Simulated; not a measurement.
**How far is this FePt from the hull?**

Method: DFT PBE, scalar-relativistic, plane waves, PAW. All cells share a 420 eV cutoff and Γ-centred k meshes spaced at most about 0.3 Å⁻¹ (about 0.25 or finer for metals, 2π included). Spin is collinear.

Energies over the elements count from the elements' standard structures at the same level, with no fitted energy shifts.

Temperature and zero-point effects are left out. Spin–orbit coupling, which can matter for Pt, is left out. The magnetic state reached may not be the lowest.

The competitors are the elements and 4 reference phases of this chemical system (from databases or known types: Fe2Pt, Fe3Pt, FePt, FePt3), relaxed at the same level; other known phases may be missing.

The candidate was reached from: Fe and Pt ordered on hcp sites.

```cif
data_structure
_symmetry_space_group_name_H-M 'P-6m2'
_symmetry_Int_Tables_number 187
_cell_length_a 2.7292
_cell_length_b 2.7292
_cell_length_c 4.3708
_cell_angle_alpha 90.000
_cell_angle_beta 90.000
_cell_angle_gamma 120.000
_cell_volume 28.19
loop_
_atom_site_label
_atom_site_type_symbol
_atom_site_symmetry_multiplicity
_atom_site_Wyckoff_symbol
_atom_site_fract_x
_atom_site_fract_y
_atom_site_fract_z
_atom_site_occupancy
Fe1 Fe 1 a 0.00000 0.00000 0.00000 1
Pt1 Pt 1 d 0.33333 0.66667 0.50000 1
```

Problem. Where does it stand against these competitors?

Solution. Not the lowest form: another structure of the same formula lies lower. Its formation energy is -0.107 eV/atom. The lowest competing phase at this composition is this:

```
phase       space group  source  share of atoms  ΔE_f (eV/atom)
 FePt  P4/mmm (No. 123)     COD          1.0000          -0.229
```

The candidate lies 122 meV/atom above this phase (121 meV/atom from unrounded values). The candidate matches no cell in the subsets of the Crystallography Open Database and the Materials Project at hand. It is metastable at best. Whether it is a true minimum wasn't tested by phonons. It carries parallel moments up to 2.9 μB.
